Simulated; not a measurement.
**Calculated quadrupolar parameters for BiTe**

The cell is a structure deposited in the COD whose atoms were relaxed with PBE, the cell held.

Space group P-3m1 (No. 164); a = 4.4220, c = 24.0500 Å, γ = 120.00°.

```csv
site,Wyckoff,site symmetry,x,y,z
Bi1,2c,3m.,0.0000,0.0000,0.1248
Bi3,2d,3m.,0.3333,0.6667,0.2916
Bi5,2d,3m.,0.6667,0.3333,0.4650
Te7,2d,3m.,0.3333,0.6667,0.0536
Te9,2d,3m.,0.6667,0.3333,0.2087
Te11,2c,3m.,0.0000,0.0000,0.3636
```

One atom of each set is listed.

Computed with an electronic-structure code: DFT, r2SCAN, plane waves and PAW, scalar-relativistic, 500 eV cutoff, Γ-centred 11×11×2 k-points, Fermi–Dirac smearing 0.05 eV.

Conventions: |V_zz| ≥ |V_yy| ≥ |V_xx|, η = (V_xx − V_yy)/V_zz, C_Q = eQV_zz/h.

Bi-209: I = 9/2, Q = -516.0 mb. Quadrupole moments are those of Pyykkö's year-2017 table.

| site | atoms | first shell | V_zz (10²¹ V/m²) | η | C_Q (MHz) |
| --- | --- | --- | --- | --- | --- |
| Bi1 | 2 | 6 Te at 3.07–3.25 Å | 1.35 | 0.00 | -16.8 |
| Bi3 | 2 | 6 Te at 3.08–3.24 Å | 3.27 | 0.00 | -40.9 |
| Bi5 | 2 | 3 Bi at 3.06 Å, 3 Te at 3.53 Å | 4.47 | 0.00 | -55.8 |
| Te7 | 2 | 3 Bi at 3.07 Å, 3 Te at 3.63 Å | -2.68 | 0.00 | – |
| Te9 | 2 | 6 Bi at 3.24–3.25 Å | 8.20 | 0.00 | – |
| Te11 | 2 | 6 Bi at 3.08–3.53 Å | -0.54 | 0.00 | – |

An axis of threefold or higher order runs through Bi1, Bi3, Bi5, Te7, Te9 and Te11, so V_zz lies along it and η is zero.

Te has no stable isotope with a ground-state quadrupole moment in the table, so no C_Q is given.

The largest force is 0.3 eV/Å, so the atoms aren't at the calculated equilibrium and relaxing them would move these values. Spin–orbit coupling is left out, which by the program's warning shifts gradients at and beside heavy atoms such as Bi by some per cent, and by up to a factor of two. With a gap of 0.11 eV under a smearing of 0.05 eV the band edges are partly filled, so small gradients can hang on the smearing and the k-mesh.

Hardware: 4 threads of Intel Xeon Platinum 8259CL CPU @ 2.50GHz (Skylake/Cascade Lake) (x86_64; 16 cores open to the job, memory cap 8.0 GiB, no GPU), a shared host with a load of 0.4 a core. Wall time 63 s, CPU time 3.7 min, peak memory 3.2 GiB.
